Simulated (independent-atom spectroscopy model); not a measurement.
## Microprobe k-ratios of Y₃Ir

Material: Y₃Ir, density 7.001 g/cm³ (from a DFT-relaxed cell). Simulated microprobe data: single-scattering Monte Carlo (8000 tracks, Dirac elastic cross sections, Joy-Luo stopping), k-ratios against notional pure-element standards, absorption on the way out, no fluorescence or Coster-Kronig feeding. H to Be give no line.

Beam 5 keV at normal incidence, take-off angle 52.5°.

```csv
line,mass share (%),k-ratio,k / mass fraction,escaping fraction,mean depth (nm)
Y Lα,58.1,0.638,1.10,0.97,37
Ir Mα,41.9,0.361,0.86,0.97,38
```

Run: 0.12 s of CPU time on 1 thread of Intel(R) Xeon(R) Processor @ 2.60GHz (shared host), peak memory 0.87 GiB. The time includes the standards where they had not yet been cached.
